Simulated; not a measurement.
RaSe in the CsCl-type structure

Level of theory: DFT, PBEsol, scalar-relativistic, no spin polarisation; plane waves to 600 eV with PAW datasets, 8×8×8 k-mesh, Gaussian smearing of 0.05 eV; PAW files: the program's generated set soft_2.

```
CELL_PARAMETERS angstrom
4.01200 0.00000 0.00000
0.00000 4.01200 0.00000
0.00000 0.00000 4.01200
ATOMIC_POSITIONS crystal
Ra 0.00000 0.00000 0.00000
Se 0.50000 0.50000 0.50000
```

This is a trial structure: the heavier alkaline earths' oxides and chalcogenides take the rock-salt structure.

Cell and atoms are those of this level's equilibrium.

Elastic constants come from the stress of slightly strained cells with relaxed atoms, in GPa, Voigt order xx, yy, zz, yz, xz, xy in the Cartesian frame of the vectors above.

```
100.2  12.5  12.5   0.0   0.0   0.0
 12.5 100.2  12.5   0.0   0.0   0.0
 12.5  12.5 100.2   0.0   0.0   0.0
  0.0   0.0   0.0  14.5   0.0   0.0
  0.0   0.0   0.0   0.0  14.5   0.0
  0.0   0.0   0.0   0.0   0.0  14.5
```

Task: Work out the Voigt, Reuss and Hill moduli.

Result: Voigt: K = (C11 + C22 + C33 + 2(C12 + C13 + C23))/9 = 42 GPa, G = (C11 + C22 + C33 − C12 − C13 − C23 + 3(C44 + C55 + C66))/15 = 26 GPa. Reuss, from the compliances S = C⁻¹: K = 42 GPa, G = 19.8 GPa. Hill means: K = 42 GPa, G = 23 GPa.

Task: And Young's modulus, Poisson's ratio, Pugh's ratio and the anisotropy?

Result: E = 9KG/(3K + G) = 58 GPa, ν = (3K − 2G)/(6K + 2G) = 0.27, K/G = 1.81 (over the 1.75 that Pugh's rule, made for metals, takes as the line between brittle and ductile), universal anisotropy index 5G_V/G_R + K_V/K_R − 6 = 1.6. The eigenvalues of C are 14.5, 14.5, 14.5, 88, 88, 125 GPa, all positive.

Task: What sound velocities and Debye temperature follow for a polycrystal?

Result: With a density of 7.842 g/cm³ (mean mass 152.5 u, 32.29 Å³/atom), K = 41.7 and G = 22.98 GPa from the unrounded constants, v_l = √((K + 4G/3)/ρ) = 3040 m/s and v_t = √(G/ρ) = 1710 m/s. The mean [(1/v_l³ + 2/v_t³)/3]^(−1/3) is 1900 m/s, and θ_D = (ħ/k_B)(6π²/V)^(1/3) v_m ≈ 180 K, with V the volume an atom. This is the low-temperature, elastic estimate.

For a cubic crystal three numbers say it all: C11 = 100.2, C12 = 12.5, C44 = 14.5 GPa. K = (C11 + 2C12)/3 = 41.7 GPa. The two shear moduli are C44 and C′ = (C11 − C12)/2 = 43.8 GPa, so Zener's ratio C44/C′ is 0.33: the crystal is stiffest along ⟨100⟩ and softest along ⟨111⟩. The Cauchy pressure C12 − C44 is -2.0 GPa; pair forces would make it zero if every atom sat on a centre of inversion, as here.

The equation of state, an independent route, gives B0 = 42 GPa, against 42 GPa here.

These numbers lack spin–orbit coupling.

Wall-clock times with 2 atoms in the input, where recorded: PBEsol single point (5 runs), 1.1 to 4.4 s each; PBEsol elastic-constant run, 9.5 s. They ran on 4 threads of Arm Neoverse V1. Launch command: `dft run input.yaml --threads 4 --pin off --max-ram 4096MiB --backend cpu --events-out ev --progress --plain --runs-dir out`. Each time covers all that its run computed. The hosts were shared, so the times are rough. The program was a development build.
